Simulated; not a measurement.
CoSi$_{2}$ (fluorite or antifluorite type), relaxed with r²SCAN (plane waves, PAW): a = 5.315 Å, b = 5.315 Å, c = 5.315 Å, α = 90.00°, β = 90.00°, γ = 90.00°.

| Quantity | Result |
|---|---|
| ΔH_f (eV/atom) | -0.40 |

### Question
The same phase is relaxed and computed with PBE in the same code. What are the cell and these values now?

### Answer
a = b = c = 5.3603 Å, α = β = γ = 90.00°.

* **ΔH_f (eV/atom)**: -0.46

All cells were relaxed under the symmetry of their starts (and spin orders); stability against distortions was not tested throughout. Rows with no word on spin ran without spin polarisation.

Potentials: the earlier of the program's two PAW sets.

The program is a plane-wave DFT code.

Formation energies count from the lowest solids of the elements computed at the same level, not from gases.
